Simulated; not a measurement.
SiS$_{2}$ (space group I-42d)

```
CELL_PARAMETERS angstrom
     -2.68646     2.68646     4.30813
      2.68646    -2.68646     4.30813
      2.68646     2.68646    -4.30813
ATOMIC_POSITIONS crystal
  Si 0.75000 0.25000 0.50000
  Si 0.00000 0.00000 0.00000
  S  0.10798 0.12500 0.48298
  S  0.87500 0.35798 0.98298
  S  0.64202 0.62500 0.51702
  S  0.37500 0.89202 0.01702
```

Method: LDA (plane waves to 420 eV, PAW, scalar-relativistic). DFPT wavenumbers on a 8×8×8 k mesh, in cm⁻¹; i marks imaginary ones, q is in fractions of the reciprocal vectors of the cell shown, and the three acoustic modes at Γ are left out. The non-analytic (LO-TO) term is not included, so polar modes at Γ have their transverse values. The program warned that its band solver left a few bands short of their tolerance. SiS2 was relaxed with its symmetry unable to fall. This is one of several known forms of SiS2; the measured ambient cells at hand have space group No. 72.

Question: Does any mode at Γ, N = (0.5, 0.0, 0.0), X = (0.5, 0.5, 0.0), M = (0.5, 0.5, 0.5) come out imaginary?

Answer: No imaginary mode at these points (lowest 61 cm⁻¹ at N = (0.5, 0.0, 0.0)); other wave vectors were not tested.

Question: List the wavenumbers at Γ, N = (0.5, 0.0, 0.0), X = (0.5, 0.5, 0.0), M = (0.5, 0.5, 0.5), with degeneracies.

Answer: 
```tsv
q	wavenumbers (cm⁻¹)
Γ	119 (×2), 169, 200, 227 (×2), 275, 320, 402, 459, 486, 495 (×2), 548 (×2)
N = (0.5, 0.0, 0.0)	61, 70, 120, 122, 138, 166, 178, 207, 212, 255, 346, 392, 464, 493, 496, 545, 546, 575
X = (0.5, 0.5, 0.0)	100 (×2), 110 (×2), 142 (×2), 185 (×2), 248 (×2), 373 (×2), 470 (×2), 537 (×2), 553 (×2)
M = (0.5, 0.5, 0.5)	89 (×2), 159 (×2), 162 (×2), 181 (×2), 198 (×2), 367 (×2), 491 (×2), 505 (×2), 590 (×2)
```
